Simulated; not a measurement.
Input:

Input:
```yaml
crystal:
  lattice:
    - [-2.2156731854, 2.2156731854, 2.2056870128]
    - [2.2156731854, -2.2156731854, 2.2056870128]
    - [2.2156731854, 2.2156731854, -2.2056870128]
  atoms:
    - { symbol: Ca, position: [0.5, 0.5, 0.0] }
kpoints:
  mp_grid: { grid: [13, 13, 13] }
hamiltonian:
  xc: r2scan
  pseudopotentials: { kind: paw }
scf:
  occupations: { method: gaussian, width: 0.1 }
checkpoint: { read: metal.run }
output: { write_density: true, elf: true, volumetric_format: npy }
basis: { fft_grid_basis: typed }
```

Output (shortened):

```
Pseudopotential: Ca, paw, valence charge 10
Functional definition: r2SCAN
Crystal: 1 atoms, lattice volume = 43.313 Å³
Basis set: ecut = 500 eV, 1061 PW (Γ), exchange–correlation on 120×120×120 points (64 copies of the dense FFT grid, shifted against one another)
Bands: 13, of which v1, the nominal top of the filled ones, is band 5 counted from 1 (4 counted from 0)
Symmetry: 16 space group operations
Space group: I4/mmm (ITA 139), of the structure as read, at distance tolerance 3.5e-5 Å
k-points: 196 of 2197
Stability of the state it starts from, as read at its close in the unpolarized treatment …
iter 1 solved again at ethr=7.07e-8 eV; its pass at ethr=3.10e-3 eV (dr2=7.07e-6 eV) is discarded
SCF iter   1: F=—  HF=-1821.662767 eV  |F-HF|=—  |Δ(HF+E_count)|=         —  Δρ=2.42e-7  dr2=5.97e-12  dr2_τ=3.13e-12  ethr=7.07e-8  ⟨swp⟩=3.5  Hψ=26416  notcnv=0
preconditioner: auto → Kerker (q_TF=auto, 2.137 Å⁻¹)
SCF iter   2: F=-1821.662767 eV  HF=-1821.662767 eV  |F-HF|=1.14e-12  |Δ(HF+E_count)|=   6.81e-9  Δρ=1.70e-7  dr2=6.43e-12  dr2_τ=1.53e-12  ethr=1.00e-12  ⟨swp⟩=5.6  Hψ=10715  notcnv=0
SCF 1 converged in 2 iterations: F = -1821.662767 eV  dr2 = 6.43e-12
SCF converged after 2 iterations
Free energy (F): -1821.662767 eV
Harris-Foulkes:  -1821.662767 eV  (|F-HF|=1.14e-12)
Internal energy: -1821.655933 eV  (E = F + TS)
E sigma→0 (E₀):  -1821.659350 eV
Entropy (-TS):   -0.006834 eV (-6.834 meV/atom)
Fermi energy:    4.849219 eV
--- Per-component energies (eV) ---
  E_band       = -186.281311
  E_kinetic    = 274.816166
  E_local      = -853.943911  (includes V_loc(G=0)·N_el)
  E_nonlocal   = 63.110716
  E_hartree    = 285.192236
  E_xc         = -134.772666
  E_vxc        = -191.079177  (∫ρ·V_xc dr)
  E_paw        = -863.663177  (= ΣΔE_a)
  E_vpaw       = -61.137701  (= ΣTr[D̂ρ^β])
  E_aug_tail   = -0.000004  (compensation charges beyond the density's cutoff)
  E_vtau       = 11.568075  (kinetic-family band-sum trace: ∫τ·v_τ [+ j·A + Jᵃ·Aᵃ] dr)
  E_ewald      = -592.174627
  E_core_change = -0.220665  (= ΣΔE_core)
  E_smearing   = -0.006834  (= −TS)
  E_closure    =  0.000000  (closes the sum)
  Σ components = -1821.662767   (vs F -1821.662767, Δ=0.00e0)
  [band-id]    e_kinetic+e_local+e_nonlocal+2·e_hartree+e_vxc+e_vpaw+e_augmentation_tail+e_vtau = -186.281363   (vs E_band -186.281311, Δ=-5.24e-5)
--- Band table (eV; the first three rows and the last of 196) ---
  k-point 0: bands = ["-39.0761", "-19.1008", "-19.1002", "-19.1002", "0.5559", "7.4436", "7.4647", "7.4647", "8.5105", "8.5365", "15.4581", "15.4581", "15.5064"]
  k-point 1: bands = ["-39.0753", "-19.1080", "-19.1034", "-19.1002", "0.6663", "7.3937", "7.3964", "7.5461", "8.4263", "8.5365", "15.2961", "15.4475", "15.6320"]
  k-point 2: bands = ["-39.0731", "-19.1295", "-19.1104", "-19.1001", "0.9916", "7.1805", "7.2078", "7.7852", "8.3052", "8.5448", "14.5795", "15.1551", "15.9568"]
  k-point 195: bands = ["-39.0521", "-19.1961", "-19.1948", "-19.1942", "4.9625", "5.0414", "8.5858", "8.6373", "8.7376", "9.3107", "9.7049", "9.7275", "13.3471"]
```

Cost: about 7 core-seconds (a rough figure) on shared cores.

The first step of the workflow began from a Materials Project structure, measured or hypothetical; the Crystallography Open Database files this formula in space group No. 229, but the cells were not matched. It is not the phase usual at ambient conditions (space group No. 225). The cell lies within 0.08 Å of space group Im-3m (bcc (W type)), so the lower symmetry may be a remainder of the relaxation. The cell was relaxed with r²SCAN under the symmetry of its start; its stability against distortions is not shown here.

Potentials: the later of the program's two PAW sets.

The program is a plane-wave DFT code.
